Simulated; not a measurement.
A run. Input:

Input:
```yaml
crystal:
  lattice:
    - [4.2397408406, 0.0, 0.0]
    - [-2.1198704203, 3.6717232734, 0.0]
    - [0.0, 0.0, 6.6480391239]
  atoms:
    - { symbol: Y, position: [0.0, 0.0, 0.0] }
    - { symbol: Al, position: [0.6666666667, 0.3333333333, 0.3566320387] }
    - { symbol: Al, position: [0.3333333333, 0.6666666667, 0.6433679613] }
    - { symbol: Ge, position: [0.6666666667, 0.3333333333, 0.739694748] }
    - { symbol: Ge, position: [0.3333333333, 0.6666666667, 0.260305252] }
kpoints:
  mp_grid: { grid: [11, 11, 6] }
  band_path:
    path:
      - [[0.0, 0.0, 0.0], [0.5, 0.0, 0.0], [0.3333333333, 0.3333333333, 0.0], [0.0, 0.0, 0.0], [0.0, 0.0, 0.5], [0.5, 0.0, 0.5], [0.3333333333, 0.3333333333, 0.5], [0.0, 0.0, 0.5]]  # Γ-M-K-Γ-A-L-H-A
      - [[0.5, 0.0, 0.5], [0.5, 0.0, 0.0]]  # L-M
      - [[0.3333333333, 0.3333333333, 0.5], [0.3333333333, 0.3333333333, 0.0]]  # H-K
    npoints: 12
hamiltonian:
  xc: r2scan
  pseudopotentials: { kind: paw }
scf:
  n_extra_bands: 10
  convergence: { dr2_threshold: 0.0000000001 }
  occupations: { method: gaussian, width: 0.05 }
checkpoint: { write: metal.run }
output:
  forces: true
  stress: true
  eigenvalues: true
  cutoff_correction: 700 eV
  dos:
    e_range: [-15.0, 12.0]
    de: 0.05
    nscf_kmesh: { grid: [17, 17, 10] }
    projected: { site_lists: { cell: [Al, Ge, Y] } }
```

Output (shortened):

```
Pseudopotential: Y, paw, valence charge 11
Pseudopotential: Al, paw, valence charge 3
Pseudopotential: Ge, paw, valence charge 14
Functional definition: r2SCAN
Crystal: 5 atoms, lattice volume = 103.491 Å³
Basis set: ecut = 500 eV, 2659 PW (Γ), exchange–correlation on 128×128×200 points (64 copies of the dense FFT grid, shifted against one another)
Bands: 33, of which v1, the nominal top of the filled ones, is band 23 counted from 1 (22 counted from 0)
Symmetry: 12 space group operations
Space group: P-3m1 (ITA 164), of the structure as read, at distance tolerance 4.7e-5 Å
k-points: 84 of 726
SCF iter   1: F=—  HF=-13548.759704 eV  |F-HF|=—  |Δ(HF+E_count)|=         —  Δρ=6.09e-3  dr2=5.99e-2  dr2_τ=1.95e-2  ethr=1.77e-3  ⟨swp⟩=6.3  Hψ=12158  notcnv=0  defer=13
preconditioner: auto → Kerker (q_TF=auto, 2.375 Å⁻¹)
SCF iter   2: F=—  HF=-13548.819654 eV  |F-HF|=—  |Δ(HF+E_count)|=   6.00e-2  Δρ=3.46e-3  dr2=2.21e-2  dr2_τ=1.51e-4  ethr=1.33e-4  ⟨swp⟩=2.0  Hψ=5851  notcnv=0  defer=281
SCF iter   3: F=—  HF=-13548.815543 eV  |F-HF|=—  |Δ(HF+E_count)|=   4.11e-3  Δρ=1.69e-3  dr2=5.04e-3  dr2_τ=1.08e-4  ethr=4.92e-5  ⟨swp⟩=2.6  Hψ=3422  notcnv=0  defer=281
SCF iter   4: F=—  HF=-13548.814589 eV  |F-HF|=—  |Δ(HF+E_count)|=   9.54e-4  Δρ=3.56e-4  dr2=1.67e-4  dr2_τ=5.58e-6  ethr=1.12e-5  ⟨swp⟩=2.0  Hψ=3278  notcnv=0  defer=281
SCF iter   5: F=—  HF=-13548.814643 eV  |F-HF|=—  |Δ(HF+E_count)|=   5.34e-5  Δρ=1.02e-4  dr2=1.99e-5  dr2_τ=7.84e-7  ethr=3.71e-7  ⟨swp⟩=2.0  Hψ=3460  notcnv=0  defer=281
SCF iter   6: F=—  HF=-13548.814649 eV  |F-HF|=—  |Δ(HF+E_count)|=   6.23e-6  Δρ=2.99e-5  dr2=2.65e-6  dr2_τ=4.07e-8  ethr=4.43e-8  ⟨swp⟩=2.0  Hψ=3212  notcnv=0  defer=281
SCF iter   7: F=—  HF=-13548.814649 eV  |F-HF|=—  |Δ(HF+E_count)|=   2.89e-8  Δρ=1.10e-5  dr2=3.41e-7  dr2_τ=1.45e-9  ethr=5.90e-9  ⟨swp⟩=2.2  Hψ=3072  notcnv=0  defer=281
SCF iter   8: F=—  HF=-13548.814649 eV  |F-HF|=—  |Δ(HF+E_count)|=   1.20e-8  Δρ=3.38e-6  dr2=2.56e-8  dr2_τ=4.49e-10  ethr=7.57e-10  ⟨swp⟩=2.0  Hψ=3050  notcnv=0  defer=281
SCF iter  10: F=-13548.814649 eV  HF=-13548.814649 eV  |F-HF|=3.64e-12  |Δ(HF+E_count)|=  5.29e-10  Δρ=1.68e-7  dr2=8.33e-11  dr2_τ=4.82e-12  ethr=1.00e-12  ⟨swp⟩=8.2  Hψ=13510  notcnv=0
SCF 1 converged in 10 iterations: F = -13548.814649 eV  dr2 = 8.33e-11
NSCF: frozen V_eff on 111 k-points
NSCF: frozen V_eff on 294 k-points
SCF converged after 10 iterations
Free energy (F): -13548.814649 eV
Harris-Foulkes:  -13548.814649 eV  (|F-HF|=3.64e-12)
Internal energy: -13548.812841 eV  (E = F + TS)
E sigma→0 (E₀):  -13548.813745 eV
Entropy (-TS):   -0.001808 eV (-0.362 meV/atom)
Estimated correction to a cutoff of 700 eV: -0.004837 eV
Fermi energy:    9.927716 eV
--- Per-component energies (eV) ---
  E_band       = -384.526828
  E_kinetic    = 575.880608
  E_local      = -5791.443244  (includes V_loc(G=0)·N_el)
  E_nonlocal   = 908.748425
  E_hartree    = 2515.556202
  E_xc         = -381.947829
  E_vxc        = -423.084372  (∫ρ·V_xc dr)
  E_paw        = -7856.006480  (= ΣΔE_a)
  E_vpaw       = -708.002072  (= ΣTr[D̂ρ^β])
  E_aug_tail   = 0.000035  (compensation charges beyond the density's cutoff)
  E_vtau       = 22.261272  (kinetic-family band-sum trace: ∫τ·v_τ [+ j·A + Jᵃ·Aᵃ] dr)
  E_ewald      = -3517.154857
  E_core_change = -2.445701  (= ΣΔE_core)
  E_smearing   = -0.001808  (= −TS)
  E_closure    =  0.000000  (closes the sum)
  Σ components = -13548.814649   (vs F -13548.814649, Δ=0.00e0)
  [band-id]    e_kinetic+e_local+e_nonlocal+2·e_hartree+e_vxc+e_vpaw+e_augmentation_tail+e_vtau = -384.526944   (vs E_band -384.526828, Δ=-1.16e-4)
--- Forces (eV/Å), atoms counted from 1 ---
  atom   1  Y      0.00000000     0.00000000     0.00000000
  atom   2  Al     0.00000000     0.00000000     0.00016712
  atom   3  Al     0.00000000     0.00000000    -0.00016712
  atom   4  Ge     0.00000000     0.00000000    -0.00020398
  atom   5  Ge     0.00000000     0.00000000     0.00020398
  max |Σ_I F_I| component: 0.0 eV/Å
--- Stress (GPa, compression-positive) ---
       -0.001731       0.000000       0.000000
        0.000000      -0.001731       0.000000
        0.000000       0.000000      -0.002610
  P = ⅓ Tr σ = -0.0020 GPa (-0.020 kbar)
--- Band table (eV; the first three rows and the last of 84) ---
  k-point 0: bands = ["-35.0757", "-15.3347", "-15.3347", "-15.3151", "-15.3151", "-15.2983", "-15.2940", "-15.2806", "-15.2806", "-15.2794", "-15.2794", "-14.4473", "-14.3662", "-14.3662", "-2.5085", "-0.1384", "3.5874", "7.0556", "7.0556", "8.9755", …
  k-point 1: bands = ["-35.0757", "-15.3356", "-15.3356", "-15.3143", "-15.3143", "-15.2982", "-15.2941", "-15.2804", "-15.2804", "-15.2793", "-15.2793", "-14.4476", "-14.3663", "-14.3663", "-2.4323", "-0.3625", "3.9667", "7.1399", "7.1399", "8.7585", …
  k-point 2: bands = ["-35.0757", "-15.3373", "-15.3373", "-15.3129", "-15.3129", "-15.2979", "-15.2942", "-15.2800", "-15.2800", "-15.2794", "-15.2794", "-14.4482", "-14.3663", "-14.3663", "-2.2366", "-0.8032", "4.8829", "7.3895", "7.3895", "7.6087", …
  k-point 83: bands = ["-35.0697", "-15.3360", "-15.3231", "-15.3190", "-15.3093", "-15.2919", "-15.2918", "-15.2846", "-15.2843", "-15.2809", "-15.2778", "-14.4650", "-14.4380", "-14.3959", "-0.2776", "0.0408", "3.2226", "3.3853", "4.9267", "5.8027", …
```

Cost: roughly 100 core-seconds on shared cores.

The first step of the workflow began from a Materials Project structure, measured or hypothetical; the Crystallography Open Database files this formula in space group No. 164, but the cells were not matched. Its standing as an ambient phase is unchecked. The r²SCAN relaxation kept the symmetry of its start; whether a distortion lowers the energy is not shown. No spin polarisation was allowed. Scalar-relativistic: spin–orbit coupling is off unless named, which matters more the heavier the elements.

Potentials: the later of the program's two PAW sets.

The program is a plane-wave DFT code.
